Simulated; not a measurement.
**How far is this NaTiPt₂ from the hull?**

The calculation used DFT PBE, scalar-relativistic, plane waves, PAW. All cells share a 420 eV cutoff and Γ-centred k meshes spaced at most about 0.3 Å⁻¹ (about 0.25 or finer for metals, 2π included). No spin polarisation.

The zero of energy is the elements' standard structures at the same level; no fitted shifts are applied.

These are static total energies at zero pressure. Spin–orbit coupling, which can matter for Pt, is left out.

The competitors are the elements and 8 reference phases of this chemical system (from databases or known types: Na3Pt, NaPt, NaPt2, Ti3Pt, Ti3Pt5, TiPt, TiPt3, TiPt8), relaxed at the same level; other known phases may be missing.

The candidate was reached from: Al2FeNi type (P4/mmm).

```yaml
crystal:
  lattice:
    - [3.05229, 0.00000, 0.00000]
    - [0.00000, 3.05229, 0.00000]
    - [0.00000, 0.00000, 7.68920]
  atoms:
    - { symbol: Na, position: [0.50000, 0.50000, 0.00000] }
    - { symbol: Ti, position: [0.50000, 0.50000, 0.50000] }
    - { symbol: Pt, position: [0.00000, 0.00000, 0.70105] }
    - { symbol: Pt, position: [0.00000, 0.00000, 0.29895] }
```

Q: Into what would it decompose?

A: Its formation energy is -0.619 eV/atom. The lowest competing mixture at this composition is this:

```
 phase      space group   source  share of atoms  ΔE_f (eV/atom)
    Na                -  element          0.2500         -0.0014
 TiPt3  P-3m1 (No. 164)      COD          0.2500          -0.859
Ti3Pt5    Ibam (No. 72)      COD          0.5000          -0.946
```

The lowest database cell of Na (-0.0014) lies slightly below the reference, hence the non-zero entry.

The mixture lies at -0.688 eV/atom, and the candidate lies 69 meV/atom above it. The candidate matches no cell in the subsets of the Crystallography Open Database and the Materials Project at hand. It is metastable at best. Checks: no imaginary mode on a 2×2×1 q mesh.
